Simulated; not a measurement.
Relaxed VN (rock salt):

```
VN
1.0
    0.00000     2.05846     2.05846
    2.05846     0.00000     2.05846
    2.05846     2.05846     0.00000
N V
1 1
Direct
  0.00000   0.00000   0.00000
  0.50000   0.50000   0.50000
```

These are PBE (plane waves to 420 eV, PAW, scalar-relativistic) values and carry that method's errors. k mesh 16×16×16 (Γ-centred), Fermi-Dirac smearing 0.05 eV. With partly filled bands, energies and forces of such displacements shift with the k mesh and the smearing. The PAW data are the program's earlier set. VN is run without spin polarisation. VN was relaxed with its symmetry unable to fall.

One atom of the cell was then moved (with its periodic images), all else fixed, and the forces (eV/Å) came out as:

| atom | Fx | Fy | Fz |
|---|---|---|---|
| N1 | 0.000 | 0.000 | -4.955 |
| V2 | 0.000 | 0.000 | 4.955 |

With two atoms only their relative shift counts; take V2 as fixed.

Problem. Which atom was moved, and by which vector (Å)?

Solution. N1, by (0.00, 0.00, 0.37), 0.37 Å in all.

(A displaced cell: forces are minus the slopes of the energy, force constants its curvatures, and phonons follow from these.)
